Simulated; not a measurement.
Task: CsCl (CsCl type, Pm-3m) is relaxed with the unnamed program at the PBEsol level (PAW). What lattice parameters of the conventional cell result?

Result: a = 4.069 Å.

Task: Is it a metal or does it have a gap at this level?

Result: A gap of 5.23 eV, direct.

The PBEsol relaxation kept the symmetry of its start. Scalar-relativistic: spin–orbit coupling is off unless named, which matters more the heavier the elements.

Potentials: the earlier of the program's two PAW sets. The files were generated under PBE; for other functionals the program regenerates the frozen cores, and for LDA and PBEsol the local potential too.
